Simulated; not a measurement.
## Does relaxation matter for the field gradients of SnO2 with fluorine replacing O?

Start: a supercell of SnO2 (rutile type, P4_2/mnm) built from a measured structure from the Crystallography Open Database (COD), with all atoms left at the host's positions.

Space group Fmm2 (No. 42); a = 6.3730, b = 13.4011, c = 13.4011 Å.

| site | Wyckoff | site symmetry | x | y | z |
| --- | --- | --- | --- | --- | --- |
| Sn1 | 4a | mm2 | 0.0000 | 0.0000 | 0.0000 |
| Sn2 | 4a | mm2 | 0.5000 | 0.0000 | 0.0000 |
| Sn3 | 8c | m.. | 0.0000 | 0.7500 | 0.7500 |
| Sn5 | 8d | .m. | 0.7500 | 0.0000 | 0.7500 |
| Sn7 | 8b | ..2 | 0.7500 | 0.2500 | 0.0000 |
| F | 4a | mm2 | 0.0000 | 0.0000 | 0.8465 |
| O10 | 4a | mm2 | 0.5000 | 0.0000 | 0.8465 |
| O11 | 8c | m.. | 0.0000 | 0.7500 | 0.5965 |
| O13 | 16e | 1 | 0.7500 | 0.8465 | 0.7500 |
| O15 | 16e | 1 | 0.7500 | 0.0964 | 0.0000 |
| O17 | 4a | mm2 | 0.0000 | 0.0000 | 0.6536 |
| O18 | 4a | mm2 | 0.5000 | 0.0000 | 0.6536 |
| O19 | 8c | m.. | 0.5000 | 0.7500 | 0.9036 |

One atom of each set is listed; the run and its k-mesh use a cell of 24 atoms with edges of 7.42, 7.42, 7.42 Å.

Computed with an electronic-structure code: DFT, PBE, plane waves and PAW, scalar-relativistic, 420 eV cutoff, Γ-centred 4×4×4 k-points, Fermi–Dirac smearing 0.01 eV, cell charge +1.

The largest force at the start is 3.4 eV/Å. Relaxing the ions at fixed cell moves them by 0.085 Å at most (atom 5, Sn) and 0.044 Å rms. End positions:

Sn1 (0.0000, 0.0000, 0.0050)
Sn2 (0.5000, 0.0000, 0.9972)
Sn3 (0.0000, 0.7479, 0.7515)
Sn5 (0.7441, 0.0000, 0.7443)
Sn7 (0.7500, 0.2500, 0.0008)
F (0.0000, 0.0000, 0.8481)
O10 (0.5000, 0.0000, 0.8443)
O11 (0.0000, 0.7491, 0.5988)
O13 (0.7540, 0.8489, 0.7529)
O15 (0.7523, 0.0962, 0.9975)
O17 (0.0000, 0.0000, 0.6538)
O18 (0.5000, 0.0000, 0.6517)
O19 (0.5000, 0.7510, 0.9038)

```
site  moved (Å)                 first shell before                  first shell after  V_zz before (10²¹ V/m²)  η before
 Sn1      0.067  5 O at 2.05–2.06 Å, 1 F at 2.06 Å  5 O at 1.97–2.04 Å, 1 F at 2.10 Å                    11.99      0.94
 Sn2      0.037                 6 O at 2.05–2.06 Å                 6 O at 2.05–2.10 Å                    -6.87      0.33
 Sn3      0.034                 6 O at 2.05–2.06 Å                 6 O at 2.04–2.07 Å                     5.79      0.51
 Sn5      0.085  5 O at 2.05–2.06 Å, 1 F at 2.05 Å  5 O at 1.99–2.05 Å, 1 F at 2.14 Å                    13.61      0.06
 Sn7      0.010                 6 O at 2.05–2.06 Å                 6 O at 2.06–2.07 Å                    -6.28      0.47
   F      0.022                3 Sn at 2.05–2.06 Å                3 Sn at 2.10–2.14 Å                    -9.91      0.17
 O10      0.029                3 Sn at 2.05–2.06 Å                     3 Sn at 2.05 Å                   -11.66      0.17
 O17      0.004                3 Sn at 2.05–2.06 Å                3 Sn at 2.03–2.10 Å                   -11.70      0.24
 O18      0.025                3 Sn at 2.05–2.06 Å                3 Sn at 1.97–1.99 Å                   -10.68      0.07
 O19      0.013                3 Sn at 2.05–2.06 Å                3 Sn at 2.04–2.06 Å                   -10.32      0.14
```

Question: How do the gradients change?

Answer: 

```json
{"site": "Sn1", "V_zz after": "-9.55", "η after": "0.72", "change of V_zz": "–"}
{"site": "Sn2", "V_zz after": "-7.23", "η after": "0.30", "change of V_zz": "-0.36"}
{"site": "Sn3", "V_zz after": "5.91", "η after": "0.31", "change of V_zz": "+0.12"}
{"site": "Sn5", "V_zz after": "14.08", "η after": "0.06", "change of V_zz": "+0.47"}
{"site": "Sn7", "V_zz after": "-5.34", "η after": "0.71", "change of V_zz": "+0.94"}
{"site": "F", "V_zz after": "-10.07", "η after": "0.32", "change of V_zz": "-0.16"}
{"site": "O10", "V_zz after": "-11.37", "η after": "0.03", "change of V_zz": "+0.29"}
{"site": "O17", "V_zz after": "-11.85", "η after": "0.06", "change of V_zz": "-0.15"}
{"site": "O18", "V_zz after": "-9.87", "η after": "0.05", "change of V_zz": "+0.81"}
{"site": "O19", "V_zz after": "-10.73", "η after": "0.19", "change of V_zz": "-0.41"}
```

The largest change of V_zz along a kept axis is on Sn7, from -6.28 to -5.34. The whole tensor moves most on Sn1, by 3.78 along its most changed direction. In per cent, |V_zz| changes by -15 to +5 on Sn, +2 on F, -8 to +4 on O (all sites that start above 0.5, bar those whose gradient vanishes or changes sign or whose main axis turns by over 40°). Where |V_zz| stays above 0.1 and the axes keep their order, η moves most on Sn7, from 0.47 to 0.71. On Sn3 V_xx and V_yy change places (or their axes turn by over 50°), so the two values of η hide a larger change. On Sn1 the largest principal value lies along another axis in the second run, so the two V_zz can't be compared directly. The table leaves out 3 of the 13 sites, with |V_zz| up to 11.06; their tensors move by 1.16 at most along any direction. The statements above cover all sites. The host's own positions weren't relaxed first, so part of the change far from the defect can be the host's relaxation.

The defect repeats with the cell of 24 atoms, so it feels its images: sites between two images don't show the values beside a lone defect, and zeros or small values of η there can come from the images' arrangement. O and Sn carry a gradient in the pure host already, so the values there aren't the defect's effect alone. A uniform background compensates the cell's charge. Without spin–orbit coupling (the program notes it for Sn) the gradients can shift by some per cent, and by up to a factor of two, as the program warns. The cell keeps the host's lattice, where the PBE pressure is 13 GPa (in a charged cell this depends on the convention for the mean potential).
Before: The neighbours have not yet relaxed around the defect (largest force 3.4 eV/Å), so the values at and beside it are those of a strained start, not of the defect in a real crystal.
After: The relaxation keeps the site symmetry mm2 of the start, so the impurity can move only along its axis; a start off the site could end lower.

Cost: of two timed runs behind this (inputs of 24 atoms), the shorter took 2.1 min of wall time and the longer 6.8 min, on one thread of Arm Neoverse V1. Launch command: `dft run input.yaml --threads 1 --pin off --max-ram 3072MiB --backend cpu --events-out ev --progress --plain --runs-dir out`. The machines were shared, and the program was a development build.
